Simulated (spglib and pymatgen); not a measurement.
```cif
data_Cd3Cl6
_chemical_formula_sum 'Cd3 Cl6'
_space_group_name_H-M_alt 'R-3m :H'
_space_group_IT_number 166
_space_group_name_Hall '-R 3 2"'
_cell_length_a 3.85721
_cell_length_b 3.85721
_cell_length_c 18.31724
_cell_angle_alpha 90.000
_cell_angle_beta 90.000
_cell_angle_gamma 120.000
loop_
_atom_site_label
_atom_site_type_symbol
_atom_site_symmetry_multiplicity
_atom_site_Wyckoff_symbol
_atom_site_fract_x
_atom_site_fract_y
_atom_site_fract_z
_atom_site_occupancy
Cd1 Cd 3 a 0.00000 0.00000 0.00000 1
Cl1 Cl 6 c 0.00000 0.00000 0.25462 1
```

Task: Compute the powder pattern for Fe Kα radiation (λ = 1.93735 Å).

Result: Simulated powder pattern, Fe Kα, λ = 1.93735 Å (kinematic, ideal powder, no thermal factors, no anomalous dispersion; the 30 strongest lines at most, above 1 %, up to 2θ = 90°):

| 2θ (°) | I/Imax (%) | hkl |
|---|---|---|
| 18.26 | 100 | (0003) |
| 34.29 | 57 | (1 0 -1 1) |
| 35.96 | 6.7 | (0 1 -1 2) |
| 37.00 | 2.2 | (0006) |
| 42.07 | 90 | (1 0 -1 4) |
| 46.21 | 22 | (0 1 -1 5) |
| 56.10 | 19 | (1 0 -1 7) |
| 56.84 | 3.4 | (0009) |
| 60.30 | 30 | (1 1 -2 0) |
| 61.72 | 28 | (0 1 -1 8) |
| 63.57 | 23 | (1 1 -2 3) |
| 71.24 | 7.1 | (0 2 -2 1) |
| 72.25 | 1.3 | (2 0 -2 2) |
| 72.90 | 2.6 | (1 1 -2 6) |
| 74.19 | 1.3 | (1 0 -1 10) |
| 76.24 | 15 | (0 2 -2 4) |
| 78.78 | 4.4 | (0 0 0 12) |
| 79.20 | 4.7 | (2 0 -2 5) |
| 81.08 | 7.3 | (0 1 -1 11) |
| 86.95 | 5.6 | (0 2 -2 7) |
| 87.57 | 6.5 | (1 1 -2 9) |

Structure: Materials Project mp-22881, relaxed with DFT. (spglib and pymatgen; tolerance 0.01 Å.)
